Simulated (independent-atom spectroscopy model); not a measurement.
CsZnBP₂O₈: ion backscattering

Material: CsZnBP₂O₈, density 3.404 g/cm³ (from a DFT-relaxed cell). Calculated for a thin film: kinematic factor at the mean atomic weight, Rutherford cross section in the laboratory frame with L'Ecuyer screening, area = atoms × cross section. Energy loss, isotope splitting and nuclear resonances are left out, resolution is ideal, and atoms about as light as the ion give no peak.

Conditions: 2 MeV ⁴He ions, scattering angle 165°.

| energy (keV) | assignment | relative intensity | kinematic factor | cross section (b/sr) |
| --- | --- | --- | --- | --- |
| 433 | B | 0.63 | 0.2166 | 0.0252 |
| 732 | O | 15.1 | 0.3659 | 0.0757 |
| 1200 | P | 14.5 | 0.5999 | 0.292 |
| 1572 | Zn | 29.8 | 0.7858 | 1.19 |
| 1777 | Cs | 100.0 | 0.8883 | 4.01 |

Task: How do the shares of the listed intensity compare with the atomic fractions?

Result: Cs: 62.5 % of the intensity, 7.7 % of the atoms; Zn: 18.6 % of the intensity, 7.7 % of the atoms; O: 9.4 % of the intensity, 61.5 % of the atoms; P: 9.1 % of the intensity, 15.4 % of the atoms; B: 0.4 % of the intensity, 7.7 % of the atoms. The Rutherford cross section grows roughly as Z².
